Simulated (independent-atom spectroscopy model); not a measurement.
Calculated for a thin film: kinematic factor at the mean atomic weight, Rutherford cross section in the laboratory frame with L'Ecuyer screening, area = atoms × cross section. Energy loss, isotope splitting and nuclear resonances are left out, resolution is ideal, and atoms about as light as the ion give no peak. Conditions: 3 MeV ⁷Li ions, scattering angle 120°.

Task: Which composition gives this spectrum?

| energy (keV) | relative intensity |
| --- | --- |
| 1392 | 1.7 |
| 1537 | 15.9 |
| 2151 | 7.8 |
| 2592 | 100.0 |

In this model the signal per atom, relative to the largest, is 0.0513 for the peak at 1392, 0.0681 for the peak at 1537, 0.233 for the peak at 2151, 1.00 for the peak at 2592.

A. Nd₂Si₃Cu₃S₁₄
B. Nd₃SiCuS₇
C. Nd₂Si₃CuS₇
D. Nd₃Si₂CuS₇

Result: B. Assignments: 1392 Si, 1537 S, 2151 Cu, 2592 Nd. Intensity over signal per atom gives Si 1.7/0.0513 ≈ 33, S 15.9/0.0681 ≈ 230, Cu 7.8/0.233 ≈ 33, Nd 100.0/1.00 ≈ 100, in the ratio 1 : 7 : 1 : 3.
